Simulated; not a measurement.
Data:

ZnSe:
```cif
data_SeZn
_chemical_formula_sum 'Zn1 Se1'
_space_group_name_H-M_alt 'P 1'
_space_group_IT_number 1
_cell_length_a 3.65969
_cell_length_b 3.65969
_cell_length_c 3.27990
_cell_angle_alpha 90.000
_cell_angle_beta 90.000
_cell_angle_gamma 120.000
loop_
_space_group_symop_operation_xyz
  'x, y, z'
loop_
_atom_site_label
_atom_site_type_symbol
_atom_site_fract_x
_atom_site_fract_y
_atom_site_fract_z
_atom_site_occupancy
Zn1 Zn 0.00000 0.00000 0.00000 1
Se1 Se 0.66667 0.33333 0.50000 1
```

This is the PBEsol-relaxed structure.

Question: All from PBEsol (plane waves, PAW), unless another level is named. Estimate the electronic character.

Answer: metallic (no gap).

Question: And the formation energy from the elements (no fitted shifts)?

Answer: -0.19 eV/atom.

Question: Next, the density of states at the Fermi level?

Answer: 0.38 states/eV per atom (mean over ±0.08 eV).

Question: Predict the gap with spin–orbit coupling.

Answer: none (metallic).

Space group P-6m2. The cell is a constructed one: a structure type filled with these elements; neither database checked (COD, Materials Project) lists it. It is not the phase usual at ambient conditions (space group No. 216). The cell keeps a stress of up to 0.3 GPa. The PBEsol relaxation kept the symmetry of its start; of distortions, only those at the zone centre were tested. The references are the lowest solids computed at this level, not always the standard phases. Spin–orbit coupling is left out wherever it is not named.

Potentials: the earlier of the program's two PAW sets. The files were generated under PBE; for other functionals the program regenerates the frozen cores, and for LDA and PBEsol the local potential too.
